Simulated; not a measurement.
Relaxed-ion elastic tensor of ZrSe2 (CdI2 type, space group No. 164) in GPa (Voigt order), r²SCAN+D4 in a plane-wave PAW code; density 5.29 g/cm³, 26.07 Å³ per atom.

```csv
,1,2,3,4,5,6
1,116,23.4,6.7,-2.4,0.0,0.0
2,23.4,116,6.7,2.4,0.0,0.0
3,6.7,6.7,29.8,0.0,0.0,0.0
4,-2.4,2.4,0.0,8.8,0.0,0.0
5,0.0,0.0,0.0,0.0,8.8,-2.4
6,0.0,0.0,0.0,0.0,-2.4,46.2
```

Task: Is the crystal mechanically stable?

Result: Yes: the smallest eigenvalue of C is 8.6 GPa.

Task: Work out the Voigt, Reuss and Hill averages.

Result: K_V = 37.2, K_R = 23.6, K_H = 30.4; G_V = 27.7, G_R = 15.1, G_H = 21.4 GPa.

Task: Give Young's modulus, Poisson's ratio, Pugh's ratio and the universal anisotropy index.

Result: E = 9KG/(3K + G) = 52.0 GPa; ν = 0.21; K/G = 1.42 (brittle by the Pugh limit of 1.75); A_U = 5G_V/G_R + K_V/K_R − 6 = 4.73.

Task: Estimate the sound speeds and the Debye temperature.

Result: v_l = √((K + 4G/3)/ρ) = 3340 m/s, v_t = √(G/ρ) = 2010 m/s, mean 2220 m/s; Θ = (h/k)(3n/4πV)^(1/3) v_m = 223 K.

Task: Solve the Christoffel equation for the three sound speeds along x, y, z.

Result: Eigenvalues of C_ijkl n_j n_l equal ρv². In km/s, slowest first: x 1.28, 2.96, 4.68; y 1.28, 2.95, 4.68; z 1.29, 1.29, 2.38.

Task: How much does each axis shrink under pressure?

Result: Linear compressibilities β_i = Σ_j S_ij (j = 1 to 3): x 5.7, y 5.7, z 31 per TPa.

Space group P-3m1 (CdI2 type). The cell was relaxed with r²SCAN+D4 under the symmetry of its start; phonons on a q-mesh show no instability. The run is not spin-polarised.

Potentials: the later of the program's two PAW sets.
